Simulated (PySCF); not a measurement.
**What different calculations give for C2H8N+ (SMILES C[NH2+]C)**

**Molecular properties.** Highest occupied level: -18.13 eV (CAM-B3LYP/def2-TZVPD, PySCF) [1]. Highest occupied level: -18.04 eV (M06-2X/def2-TZVPD, PySCF) [2]. Mean static polarisability: 31.6 bohr³ (CAM-B3LYP/def2-TZVPD, PySCF) [1]. Mean static polarisability: 31.6 bohr³ (M06-2X/def2-TZVPD, PySCF) [2]. Orbital gap: 13.80 eV (CAM-B3LYP/def2-TZVPD, PySCF) [1]. Orbital gap: 13.40 eV (M06-2X/def2-TZVPD, PySCF) [2].

[1] gas phase, geometry PBE0-D3(BJ)/def2-SVP. [2] gas phase, geometry B3LYP-D3(BJ)/def2-SVP.

Levels differ between rows, so values are not all on one footing.
